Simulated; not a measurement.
WAs4Si2:
```yaml
crystal:
  lattice:
    - [3.62344, 0.00000, 0.00000]
    - [-1.81172, 3.13799, 0.00000]
    - [0.00000, 0.00000, 46.00000]
  atoms:
    - { symbol: As, position: [0.33333, 0.66667, 0.39219] }
    - { symbol: Si, position: [0.66667, 0.33333, 0.41634] }
    - { symbol: As, position: [0.66667, 0.33333, 0.46758] }
    - { symbol: W, position: [0.00000, 0.00000, 0.50000] }
    - { symbol: As, position: [0.66667, 0.33333, 0.53242] }
    - { symbol: Si, position: [0.66667, 0.33333, 0.58366] }
    - { symbol: As, position: [0.33333, 0.66667, 0.60781] }
```
Free-standing layer in the xy plane with vacuum along z and no interaction between images.

Relaxed with PBE. Special points in fractions of this cell's reciprocal vectors: Γ (0.000, 0.000, 0.000); M (0.500, 0.000, 0.000); K (0.333, 0.333, 0.000).

List the band energies nearest the valence-band maximum at these points for PBE with spin–orbit coupling (plane waves, PAW).

In eV from the valence-band maximum; about four levels below and three above (degenerate sets whole), none deeper than 8.9 eV; points with the same levels are listed once.

```json
[
 {"k": "Γ", "below": "-1.02 -1.02 -0.50 -0.50", "above": "1.87 1.87 1.88 1.88"},
 {"k": "M", "below": "-1.36 -1.36 -1.10 -1.10", "above": "0.88 0.88 1.00 1.00"},
 {"k": "K", "below": "-2.23 -2.23 -0.51 0.00", "above": "0.20 0.23 0.58"}
]
```

Space group P-6m2 (MA2Z4 (prismatic core, outer Z over the empty site)-type). The layer was typed in or built on a layer type; whether it exists free-standing was not checked. The PBE relaxation kept the symmetry of its start; whether a distortion lowers the energy is not shown. The run is not spin-polarised.

Potentials: the later of the program's two PAW sets.
